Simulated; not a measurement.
Input file for the program:

Input:
```yaml
crystal:
  lattice:
    - [2.8898258898, 0.0, 0.0]
    - [-1.4449129449, 2.5026626331, 0.0]
    - [0.0, 0.0, 7.4556501559]
  atoms:
    - { symbol: Re, position: [0.6666666667, 0.3333333333, 0.75] }
    - { symbol: Re, position: [0.3333333333, 0.6666666667, 0.25] }
    - { symbol: B, position: [0.6666666667, 0.3333333333, 0.4518650168] }
    - { symbol: B, position: [0.3333333333, 0.6666666667, 0.5481349832] }
    - { symbol: B, position: [0.3333333333, 0.6666666667, 0.9518650168] }
    - { symbol: B, position: [0.6666666667, 0.3333333333, 0.0481349832] }
kpoints:
  mp_grid: { grid: [16, 16, 6] }
  band_path:
    path:
      - [[0.0, 0.0, 0.0], [0.5, 0.0, 0.0], [0.3333333333, 0.3333333333, 0.0], [0.0, 0.0, 0.0], [0.0, 0.0, 0.5], [0.5, 0.0, 0.5], [0.3333333333, 0.3333333333, 0.5], [0.0, 0.0, 0.5]]  # Γ-M-K-Γ-A-L-H-A
      - [[0.5, 0.0, 0.5], [0.5, 0.0, 0.0]]  # L-M
      - [[0.3333333333, 0.3333333333, 0.5], [0.3333333333, 0.3333333333, 0.0]]  # H-K
    npoints: 12
basis: { xc_grid: 2 }
hamiltonian:
  xc: pbesol
  pseudopotentials: { kind: paw }
scf:
  n_extra_bands: 12
  convergence: { dr2_threshold: 0.0000000001 }
  occupations: { method: gaussian, width: 0.05 }
checkpoint: { write: metal.run }
output:
  forces: true
  stress: true
  eigenvalues: true
  cutoff_correction: 700 eV
  dos:
    e_range: [-15.0, 12.0]
    de: 0.05
    nscf_kmesh: { grid: [25, 25, 9] }
    projected: { site_lists: { cell: [B, Re] } }
```

Output (shortened):

```
Pseudopotential: Re, paw, valence charge 15
Pseudopotential: B, paw, valence charge 3
Functional definition: PBEsol
Crystal: 6 atoms, lattice volume = 53.921 Å³
Basis set: ecut = 420 eV, 1045 PW (Γ), exchange–correlation on 40×40×100 points (8 copies of the dense FFT grid, shifted against one another)
Bands: 33, of which v1, the nominal top of the filled ones, is band 21 counted from 1 (20 counted from 0)
Symmetry: 24 space group operations
Space group: P63/mmc (ITA 194), of the structure as read, at distance tolerance 3.8e-5 Å
k-points: 120 of 1536
SCF iter   1: F=—  HF=-22087.953928 eV  |F-HF|=—  |Δ(HF+E_count)|=         —  Δρ=8.77e-3  dr2=1.86e-2  ethr=1.77e-3  ⟨swp⟩=6.0  Hψ=16986  notcnv=0  defer=102
preconditioner: auto → Kerker (q_TF=auto, 2.617 Å⁻¹)
SCF iter   2: F=—  HF=-22087.951681 eV  |F-HF|=—  |Δ(HF+E_count)|=   2.25e-3  Δρ=4.88e-3  dr2=6.47e-3  ethr=4.43e-5  ⟨swp⟩=1.2  Hψ=4967  notcnv=0  defer=391
SCF iter   3: F=—  HF=-22087.950728 eV  |F-HF|=—  |Δ(HF+E_count)|=   9.54e-4  Δρ=5.51e-4  dr2=1.46e-4  ethr=1.54e-5  ⟨swp⟩=2.7  Hψ=5873  notcnv=0  defer=391
SCF iter   4: F=—  HF=-22087.950701 eV  |F-HF|=—  |Δ(HF+E_count)|=   2.71e-5  Δρ=8.96e-5  dr2=3.92e-6  ethr=3.48e-7  ⟨swp⟩=2.5  Hψ=4767  notcnv=0  defer=391
SCF iter   5: F=—  HF=-22087.950658 eV  |F-HF|=—  |Δ(HF+E_count)|=   4.30e-5  Δρ=2.11e-5  dr2=3.14e-7  ethr=9.34e-9  ⟨swp⟩=2.4  Hψ=4806  notcnv=0  defer=391
SCF iter   6: F=—  HF=-22087.950658 eV  |F-HF|=—  |Δ(HF+E_count)|=   2.97e-8  Δρ=3.31e-6  dr2=7.78e-9  ethr=7.48e-10  ⟨swp⟩=2.6  Hψ=4785  notcnv=0  defer=391
SCF iter   7: F=—  HF=-22087.950658 eV  |F-HF|=—  |Δ(HF+E_count)|=   1.59e-9  Δρ=5.53e-7  dr2=1.99e-10  ethr=1.85e-11  ⟨swp⟩=2.4  Hψ=4731  notcnv=0  defer=391
SCF iter   8: F=-22087.950658 eV  HF=-22087.950658 eV  |F-HF|=1.46e-11  |Δ(HF+E_count)|=  3.27e-11  Δρ=1.01e-7  dr2=3.27e-12  ethr=1.00e-12  ⟨swp⟩=8.6  Hψ=15919  notcnv=0
SCF 1 converged in 8 iterations: F = -22087.950658 eV  dr2 = 3.27e-12
NSCF: frozen V_eff on 111 k-points
NSCF: frozen V_eff on 325 k-points
SCF converged after 8 iterations
Free energy (F): -22087.950658 eV
Harris-Foulkes:  -22087.950658 eV  (|F-HF|=1.46e-11)
Internal energy: -22087.948301 eV  (E = F + TS)
E sigma→0 (E₀):  -22087.949479 eV
Entropy (-TS):   -0.002357 eV (-0.393 meV/atom)
Estimated correction to a cutoff of 700 eV: -0.012415 eV
Fermi energy:    18.484596 eV
--- Per-component energies (eV) ---
  E_band       = -184.462064
  E_kinetic    = 1286.990290
  E_local      = -2098.145683  (includes V_loc(G=0)·N_el)
  E_nonlocal   = 144.264519
  E_hartree    = 774.965793
  E_xc         = -935.141550
  E_vxc        = -766.562228  (∫ρ·V_xc dr)
  E_paw        = -17363.183743  (= ΣΔE_a)
  E_vpaw       = -300.940412  (= ΣTr[D̂ρ^β])
  E_aug_tail   = -0.000160  (compensation charges beyond the density's cutoff)
  E_ewald      = -3898.223134
  E_core_change = 0.525367  (= ΣΔE_core)
  E_smearing   = -0.002357  (= −TS)
  E_closure    =  0.000000  (closes the sum)
  Σ components = -22087.950658   (vs F -22087.950658, Δ=0.00e0)
  [band-id]    e_kinetic+e_local+e_nonlocal+2·e_hartree+e_vxc+e_vpaw+e_augmentation_tail = -184.462088   (vs E_band -184.462064, Δ=-2.33e-5)
--- Forces (eV/Å), atoms counted from 1 ---
  atom   1  Re     0.00000000     0.00000000     0.00000000
  atom   2  Re     0.00000000     0.00000000     0.00000000
  atom   3  B      0.00000000     0.00000000    -0.00000682
  atom   4  B      0.00000000     0.00000000     0.00000682
  atom   5  B      0.00000000     0.00000000    -0.00000682
  atom   6  B      0.00000000     0.00000000     0.00000682
  max |Σ_I F_I| component: 1.39e-17 eV/Å
--- Stress (GPa, compression-positive) ---
        0.002096       0.000000       0.000000
        0.000000       0.002096       0.000000
        0.000000       0.000000      -0.006253
  P = ⅓ Tr σ = -0.0007 GPa (-0.007 kbar)
--- Band table (eV; the first three rows and the last of 120) ---
  k-point 0: bands = ["-61.5698", "-61.5696", "-23.6672", "-23.6405", "-23.1903", "-23.1903", "-23.1885", "-23.1885", "4.2670", "6.5508", "8.4768", "11.4817", "14.8582", "15.0493", "15.8246", "15.8246", "16.1405", "16.1405", "16.3858", "16.3858", "18.7226", …
  k-point 1: bands = ["-61.5698", "-61.5696", "-23.6654", "-23.6423", "-23.1902", "-23.1902", "-23.1887", "-23.1887", "4.3591", "6.2247", "8.8578", "11.3533", "14.8543", "15.0132", "15.8184", "15.8184", "16.0091", "16.0091", "16.6130", "16.6130", "18.5066", …
  k-point 2: bands = ["-61.5698", "-61.5696", "-23.6605", "-23.6472", "-23.1898", "-23.1898", "-23.1890", "-23.1890", "4.6307", "5.6273", "9.6030", "10.9698", "14.8528", "14.9368", "15.8097", "15.8097", "15.8830", "15.8830", "17.0169", "17.0169", "18.0326", …
  k-point 119: bands = ["-61.5231", "-61.5231", "-23.6516", "-23.6516", "-23.5736", "-23.5736", "-23.5446", "-23.5446", "9.3590", "9.3590", "11.0042", "11.0042", "11.4487", "11.4487", "13.7291", "13.7291", "14.4023", "14.4023", "15.8268", "15.8268", …
```

Cost: very roughly 30 core-seconds on shared cores.

Space group P6_3/mmc. The first step of the workflow began from a Materials Project structure, measured or hypothetical; the Crystallography Open Database files this formula in space group No. 194, but the cells were not matched. Its standing as an ambient phase is unchecked. Symmetry was held in the PBEsol relaxation; of distortions, only those at the zone centre were tested. The run is not spin-polarised. Spin–orbit coupling is left out wherever it is not named.

Potentials: the later of the program's two PAW sets.

The program is a plane-wave DFT code.
